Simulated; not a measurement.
Data:

ZnGeN2:
```xyz
16
Lattice="5.4458 0.0000 0.0000 0.0000 6.4092 0.0000 0.0000 0.0000 5.1872" Properties=species:S:1:pos:R:3 pbc="T T T"
N      0.3663     0.7139     1.8666
N      5.0795     5.6953     4.4603
N      2.3566     3.9185     4.4603
N      3.0892     2.4907     1.8666
Zn     0.4576     4.0036     5.1854
Zn     4.9883     2.4056     2.5918
Zn     2.2653     0.7990     2.5918
Zn     3.1805     5.6102     5.1854
Ge     0.4206     0.8040     5.1869
Ge     5.0252     5.6051     2.5933
Ge     2.3023     4.0086     2.5933
Ge     3.1436     2.4005     5.1869
N      0.5266     4.0950     2.0259
N      4.9192     2.3141     4.6196
N      2.1963     0.8905     4.6196
N      3.2495     5.5187     2.0259
```

This is the PBEsol-relaxed structure. Tensor components refer to the Cartesian frame of this cell.

### Question
All from PBEsol in a plane-wave PAW code, unless another level is named. Give the Poisson's ratio.

### Answer
0.27.

### Question
Give the elastic constants (relaxed ions, GPa).

### Answer
C11 = 320, C22 = 313, C33 = 368, C12 = 126, C13 = 89.2, C23 = 95.2, C44 = 87.7, C55 = 79.8, C66 = 100.

Space group Pna2_1. Symmetry was held in the PBEsol relaxation.

Potentials: the later of the program's two PAW sets.
